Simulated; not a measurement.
Profile along the W–C line in W2C (space group P-31m)

W₂C (space group P-31m)

Space group P-31m (No. 162); a = b = 5.2006 Å, c = 4.7375 Å, α = β = 90.00°, γ = 120.00°

```json
[
 {"atom": "W", "site": "6k", "symmetry": "..m", "x": "0.3320", "y": "0.3320", "z": "0.7522"},
 {"atom": "C", "site": "1a", "symmetry": "-3.m", "x": "0.0000", "y": "0.0000", "z": "0.0000"},
 {"atom": "C", "site": "2d", "symmetry": "3.2", "x": "0.3333", "y": "0.6667", "z": "0.5000"}
]
```

Fields along a shortest W–C line of a (-1 1 0 0) plane (2.11 Å), from W to C, interpolated on the slice's grid (step about 0.2 Å). The numbers are results of PBEsol (plane waves to 420 eV, PAW, scalar-relativistic), not measurements. k mesh 10×10×10. Inside the PAW spheres the values are not all-electron values, and peaks at nuclei hang on which shells count as valence. Spin-orbit coupling is left out, though W is heavy. This structure of W2C comes from the Materials Project and wasn't matched to a measured cell, so whether it has been observed is unchecked. W2C is run without spin polarisation. W2C was relaxed with its symmetry unable to fall.

```json
[
 {"distance from W (Å)": "0.00", "valence electron density (e/Å³)": "3.56", "electron localisation function": "x"},
 {"distance from W (Å)": "0.11", "valence electron density (e/Å³)": "3.88", "electron localisation function": "x"},
 {"distance from W (Å)": "0.21", "valence electron density (e/Å³)": "4.68", "electron localisation function": "x"},
 {"distance from W (Å)": "0.32", "valence electron density (e/Å³)": "5.29", "electron localisation function": "x"},
 {"distance from W (Å)": "0.42", "valence electron density (e/Å³)": "5.24", "electron localisation function": "0.60"},
 {"distance from W (Å)": "0.53", "valence electron density (e/Å³)": "4.53", "electron localisation function": "0.70"},
 {"distance from W (Å)": "0.63", "valence electron density (e/Å³)": "3.43", "electron localisation function": "0.69"},
 {"distance from W (Å)": "0.74", "valence electron density (e/Å³)": "2.33", "electron localisation function": "0.57"},
 {"distance from W (Å)": "0.84", "valence electron density (e/Å³)": "1.48", "electron localisation function": "0.41"},
 {"distance from W (Å)": "0.95", "valence electron density (e/Å³)": "0.99", "electron localisation function": "0.29"},
 {"distance from W (Å)": "1.05", "valence electron density (e/Å³)": "0.77", "electron localisation function": "0.28"},
 {"distance from W (Å)": "1.16", "valence electron density (e/Å³)": "0.74", "electron localisation function": "0.41"},
 {"distance from W (Å)": "1.27", "valence electron density (e/Å³)": "0.82", "electron localisation function": "0.60"},
 {"distance from W (Å)": "1.37", "valence electron density (e/Å³)": "0.97", "electron localisation function": "0.72"},
 {"distance from W (Å)": "1.48", "valence electron density (e/Å³)": "1.18", "electron localisation function": "0.75"},
 {"distance from W (Å)": "1.58", "valence electron density (e/Å³)": "1.41", "electron localisation function": "0.70"},
 {"distance from W (Å)": "1.69", "valence electron density (e/Å³)": "1.62", "electron localisation function": "0.55"},
 {"distance from W (Å)": "1.79", "valence electron density (e/Å³)": "1.75", "electron localisation function": "x"},
 {"distance from W (Å)": "1.90", "valence electron density (e/Å³)": "1.79", "electron localisation function": "x"},
 {"distance from W (Å)": "2.00", "valence electron density (e/Å³)": "1.76", "electron localisation function": "x"},
 {"distance from W (Å)": "2.11", "valence electron density (e/Å³)": "1.74", "electron localisation function": "x"}
]
```

x: too close to a nucleus for the ELF to mean much.

Density on the W–C line (2.11 Å) at its density minimum, 1.1 Å from W: 0.74 e/Å³. ELF at that point: 0.33.
